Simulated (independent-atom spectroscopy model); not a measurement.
# Ion backscattering of Ba₄NdYCu₈O₁₆

Material: Ba₄NdYCu₈O₁₆, density 6.055 g/cm³ (from a DFT-relaxed cell). Calculated for a thin film: kinematic factor at the mean atomic weight, Rutherford cross section in the laboratory frame with L'Ecuyer screening, area = atoms × cross section. Energy loss, isotope splitting and nuclear resonances are left out, resolution is ideal, and atoms about as light as the ion give no peak.

Input settings:

```yaml
task: "rbs"
elements: ["Ba", "Nd", "Y", "Cu", "O"]
counts: [4, 1, 1, 8, 16]
density: 6.055   # g/cm^3
ion: "He"
ion_energy: 2.0   # MeV
scattering_angle: 120   # deg
```

Conditions: 2 MeV ⁴He ions, scattering angle 120°.

| energy (keV) | assignment | relative intensity | kinematic factor | cross section (b/sr) |
| --- | --- | --- | --- | --- |
| 927 | O | 7.7 | 0.4635 | 0.137 |
| 1655 | Cu | 53.8 | 0.8276 | 1.92 |
| 1747 | Y | 12.2 | 0.8736 | 3.47 |
| 1832 | Ba | 100.0 | 0.9162 | 7.14 |
| 1840 | Nd | 28.7 | 0.9201 | 8.19 |
